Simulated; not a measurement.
Level of theory: DFT PBE, scalar-relativistic, plane waves, PAW. Cutoff 420 eV, Γ-centred meshes of about 0.25 Å⁻¹ or finer for metals and 0.3 Å⁻¹ for insulators (2π included), Gaussian smearing. Collinear spin where magnetic atoms keep a moment.

A search for Ti2BN relaxed 29 candidates briefly (structure types from databases with the species swapped, cells proposed by chemical analogy and random cells on Wyckoff sites, of up to 8 atoms) and refined the best few, then tested the leader with random kicks and phonons.

The zero of energy is the elements' standard structures at the same level (N₂ as a molecule); no fitted shifts are applied.

Task: What is the best cell found for Ti2BN?

Result: Space group Cmcm (No. 63), orthorhombic, a = 3.140 Å, b = 17.217 Å, c = 3.015 Å. Ti on its first site has 1 N at 2.04 Å, 4 N at 2.18 Å, 1 B at 2.85 Å and 10 Ti at 2.94–3.02 Å; Ti on its second site is surrounded by 1 N at 2.01 Å, 6 B at 2.31–2.32 Å and 8 Ti at 2.91–3.02 Å; B is surrounded by 2 B at 1.77 Å and 6 Ti at 2.31–2.32 Å; N has 2 Ti at 2.01–2.04 Å and 4 Ti at 2.18 Å. It came from a cell proposed by chemical analogy (Cmcm). The next of the refined candidates lies 183 meV/atom higher. Its energy over the elements is −1.32 eV/atom, and it has no gap on the mesh, with no moments. Its phonons show no imaginary mode at Γ, the only point computed. With its atoms moved at random it came back.

```
CELL_PARAMETERS angstrom
1.56989 -8.60841 0.00000
1.56989 8.60841 0.00000
0.00000 0.00000 3.01532
ATOMIC_POSITIONS crystal
Ti 0.69264 0.30735 0.75000
Ti 0.07214 0.92786 0.25000
Ti 0.30735 0.69264 0.25000
Ti 0.92786 0.07214 0.75000
B 0.52719 0.47281 0.75000
B 0.47281 0.52719 0.25000
N 0.18895 0.81105 0.25000
N 0.81105 0.18895 0.75000
```

It is the lowest that this search found, not a proven ground state; larger cells weren't tried, and a mixture of other phases may lie lower. The runs of the search kept here took about 270 CPU minutes on Intel(R) Xeon(R) Processor @ 2.50GHz (Skylake/Cascade Lake), a shared host. Some types were kept out of the candidates beforehand, so the set may lack a known form.
